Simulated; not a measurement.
Monolayer Cr₂CO₂ (M2XT2 MXene (hcp sites)-type, P-3m1 in the vacuum cell, 5 atoms) under equal strain ε along x and y, atoms relaxed, plane-wave PAW PBE. Strained cells keep size and symmetry, so buckling is not allowed; words on stability below refer to the unstrained layer.

| ε (%) | tension xx (N/m) |
|---|---|
| -4 | -19.16 |
| -2 | -9.00 |
| 0 | 0.00 |
| 2 | 7.52 |
| 4 | ? |

**Question.** Fit the shown tensions and predict the withheld one.

**Answer.** A parabola gives σ = -0.05 + 412.2ε + (-1650)ε² N/m, whose slope estimates C11 + C12. At ε = 0.04 that is 13.80 N/m. The run itself gave 13.65 N/m.

The layer was typed in or built on a layer type; whether it exists free-standing was not checked. The PBE relaxation kept the symmetry of its start; whether a distortion lowers the energy is not shown. The workflow began spin-polarised and lost its moments. No Hubbard U is applied.

Potentials: the later of the program's two PAW sets.
